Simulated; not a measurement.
Mg$_{2}$H$_{6}$Os in space group Fm-3m (No. 225; Mg on 8c, H on 24e, Os on 4a), plane-wave PAW PBEsol: ε∞ = 5.26, cell volume 72.48 Å³. Infrared-active transverse modes:

| ω_TO (cm⁻¹) | oscillator strength S_xx (e²/amu) |
|---|---|
| 178.9 | 0.5149 |
| 820.4 | 0.2062 |
| 1842.2 | 0.9119 |

Task: Compute the static dielectric constant.

Result: Each mode adds (4.921e7/V) S/ω²: 10.92, 0.21, 0.18. So ε0 = 16.6.

The workflow started from a Materials Project entry (that database holds measured and hypothetical structures alike); the Crystallography Open Database copy checked does not list it. Whether it is the stable phase at ambient conditions was not checked. The PBEsol relaxation kept the symmetry of its start; phonons on a q-mesh show no instability. No spin polarisation was allowed. Scalar-relativistic: spin–orbit coupling is off unless named, which matters more the heavier the elements.

Potentials: the later of the program's two PAW sets.
